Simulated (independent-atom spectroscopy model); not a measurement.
Simulated survey. Each area is atoms × Dirac-Hartree-Slater cross section × dipole angular factor (unpolarised light) × TPP-2M mean free path, with flat transmission and tabulated elemental binding energies, so there are no chemical shifts. The TPP-2M gap parameter is set to 0, which shortens the paths if the solid is an insulator. Listed are full shells bound by more than 14 eV, with kinetic energy above 150 eV and area above 1 % of the strongest (a doublet is listed only if both partners pass the cuts on binding and kinetic energy, and then whole if its stronger partner passes 1 %); Auger lines and the 2s levels of N, O and F are left out, and shallow levels are bands in real solids. Conditions: photon energy 1486.7 eV, 45° between source and analyser; density 6.808 g/cm³.

Question: Every element of the compound shows at least one peak. Which elements are present, and in what ratio?

```
binding energy (eV)  relative intensity
               48.9                17.9
               50.6                12.4
               51.7                 2.5
               65.3                 1.0
               71.2                21.7
               74.5                17.0
              101.7                 1.0
              123.0                22.2
              186.0                 5.9
              314.6                24.2
              331.6                16.7
              519.4                10.5
              609.1                 3.6
              619.3               100.0
              630.8                68.5
              725.4                 2.7
              875.0                40.9
              931.0                18.3
             1072.0                 9.8
```

In this model the signal per atom, relative to the largest, is 1.00 for the peak at 619.3, 0.726 for the peak at 314.6.

Answer: PtI₃. Assignments: 48.9 I 4d5/2, 50.6 I 4d3/2, 51.7 Pt 5p3/2, 65.3 Pt 5p1/2, 71.2 Pt 4f7/2, 74.5 Pt 4f5/2, 101.7 Pt 5s, 123.0 I 4p, 186.0 I 4s, 314.6 Pt 4d5/2, 331.6 Pt 4d3/2, 519.4 Pt 4p3/2, 609.1 Pt 4p1/2, 619.3 I 3d5/2, 630.8 I 3d3/2, 725.4 Pt 4s, 875.0 I 3p3/2, 931.0 I 3p1/2, 1072.0 I 3s. Intensity over signal per atom gives I 100.0/1.00 ≈ 100, Pt 24.2/0.726 ≈ 33, in the ratio 3 : 1.
